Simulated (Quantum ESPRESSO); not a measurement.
NaAsF6, space group I4/mmm (No. 139):

```yaml
crystal:
  lattice:
    - [0.00000, 3.96313, 4.02288]
    - [3.96313, 0.00000, 4.02288]
    - [3.96313, 3.96313, 0.00000]
  atoms:
    - { symbol: Na, position: [0.50000, 0.50000, 0.50000] }
    - { symbol: As, position: [0.00000, 0.00000, 0.00000] }
    - { symbol: F, position: [0.78170, 0.78170, 0.21830] }
    - { symbol: F, position: [0.21830, 0.21830, 0.78170] }
    - { symbol: F, position: [0.22112, 0.77888, 0.77888] }
    - { symbol: F, position: [0.77888, 0.22112, 0.22112] }
    - { symbol: F, position: [0.77888, 0.22112, 0.77888] }
    - { symbol: F, position: [0.22112, 0.77888, 0.22112] }
```
The cell was made here from a computed Materials Project entry: strained by +1 % along the cube axis and by -0.5 % across it, atoms relaxed (PBE without dispersion, pw.x of a modified build of Quantum ESPRESSO, symmetry kept). The parent is NaAsF6 in Fm-3m; whether this form has been observed was not checked. Stability against distortions was not tested.

```tsv
site	Wyckoff letter	site symmetry
Na	b	4/mmm
As	a	4/mmm
F1	e	4mm
F2	h	m2m
```

Cores are frozen. Against all-electron runs on small test molecules, this scheme's |Vzz| missed by −6 to +4 % (−29 % in KF) on F. Na had no test against all-electron runs.

**Question.** Where does symmetry force the field gradient to vanish or to be axial, and what does PBE PAW (JTH datasets; density from pw.x of Quantum ESPRESSO, gradients reconstructed from it by a script) give?

**Answer.** 
```
site                                by symmetry  Vzz (a.u.)   η_Q
----  -----------------------------------------  ----------  ----
Na    axial, η = 0 (an axis of order 3 or more)       0.028  0.00
As    axial, η = 0 (an axis of order 3 or more)  under 0.02     –
F1    axial, η = 0 (an axis of order 3 or more)       2.151  0.00
F2                                    η is free       2.132  0.00
```
